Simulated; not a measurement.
CsPbF3 (cubic perovskite, Pm-3m) is relaxed with the unnamed program at the PBEsol level (PAW). What lattice parameters of the conventional cell result?

a = 4.815 Å.

Is it a metal or does it have a gap at this level?

A gap of 2.62 eV, direct.

The first step of the workflow began from a Materials Project structure, measured or hypothetical; the Crystallography Open Database files this formula in space group No. 221, but the cells were not matched. Whether it is the stable phase at ambient conditions was not checked. The cell was relaxed with PBEsol under the symmetry of its start; whether a distortion lowers the energy is not shown. Spin–orbit coupling is left out wherever it is not named.

Potentials: the later of the program's two PAW sets.
